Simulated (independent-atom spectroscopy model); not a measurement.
# X-ray reflectivity of SiC / Al₂O₃

Calculated: specular X-ray reflectivity by Parratt recursion with Névot-Croce roughness and Henke factors; no beam divergence or background; θ is the grazing angle of incidence, not 2θ. Photon energy 8047.8 eV; layers from the top.

| layer | density (g/cm³) | thickness (nm) | roughness of its top (nm) |
| --- | --- | --- | --- |
| SiC | 2.85 | 2.02 | 0.51 |
| Al₂O₃ | 3.95 | substrate | 0.67 |

(θ (°), log₁₀ R): (0.100, 0.00), (0.150, -0.01), (0.200, -0.01), (0.250, -0.02), (0.300, -0.55), (0.350, -1.20), (0.400, -1.61), (0.450, -1.93), (0.500, -2.21), (0.550, -2.46), (0.600, -2.69), (0.650, -2.91), (0.700, -3.11), (0.750, -3.31), (0.800, -3.50), (0.850, -3.67), (0.900, -3.84), (0.950, -3.99), (1.000, -4.13), (1.050, -4.26), (1.100, -4.36), (1.150, -4.46), (1.200, -4.54), (1.250, -4.61), (1.300, -4.67), (1.350, -4.73), (1.400, -4.79), (1.450, -4.85), (1.500, -4.91), (1.550, -4.97), (1.600, -5.03), (1.650, -5.09), (1.700, -5.16), (1.750, -5.23), (1.800, -5.30), (1.850, -5.38), (1.900, -5.46), (1.950, -5.54), (2.000, -5.62), (2.050, -5.71)

The reflectivity stays below one half from 0.3° on. Away from its ends the grid shows no minima deeper than 0.02 in log₁₀ R, and log₁₀ R is -5.7 at 2.05°.
